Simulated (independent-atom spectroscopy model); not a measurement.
# InP: electron backscattering and penetration

Material: InP, density 4.81 g/cm³ (nominal value). Monte Carlo simulation with 6000 electron tracks, free-atom Dirac elastic cross sections and the Joy-Luo stopping power; no straggling, secondaries or channelling.

Beam tilt 60° from the normal.

```tsv
beam (keV)	backscatter coefficient	mean exit energy / beam energy	depth holding 99 % of tracks (nm)	median deposition depth (nm)	radius holding 90 % of exits (nm)
2	0.50	0.73	51	11	31
10	0.54	0.78	570	140	350
25	0.55	0.80	2500	670	1500
```

Run: 0.74 s of CPU time on 1 thread of Intel(R) Xeon(R) Processor @ 2.60GHz (shared host), peak memory 0.87 GiB.
